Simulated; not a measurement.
Task: Free-standing sheets of VSb2Se4, MnBi2Te4-type layer and WN4Si2, MA2Z4 (prismatic core, outer Z over the empty site)-type layer are relaxed with r²SCAN+D4 (plane waves, PAW). Aligned at the vacuum level, what band offsets and what type of junction result?

Result: VSb2Se4: VBM -4.46, CBM -4.17 eV; WN4Si2: VBM -5.18, CBM -2.93 eV. Valence offset 0.71 eV (VSb2Se4 higher), conduction offset 1.24 eV (VSb2Se4 lower): type I (straddling).

Mismatch of the primitive lattice constants: 3.963 against 2.891 Å, 37.1 %.

Natural alignment of Kohn–Sham levels: no interface dipole, strain or quasiparticle shift.

Spin orders computed, not proven ground states: VSb2Se4, MnBi2Te4-type layer ferromagnetic. All cells were relaxed under the symmetry of their starts (and spin orders); stability against distortions was not tested throughout. Rows with no word on spin ran without spin polarisation. Spin–orbit coupling is left out wherever it is not named. Constructed layers (a layer type filled with these elements): VSb2Se4, MnBi2Te4-type layer.

Potentials: the later of the program's two PAW sets.

Edges and masses are those of Kohn–Sham bands, whose gap is no quasiparticle gap.
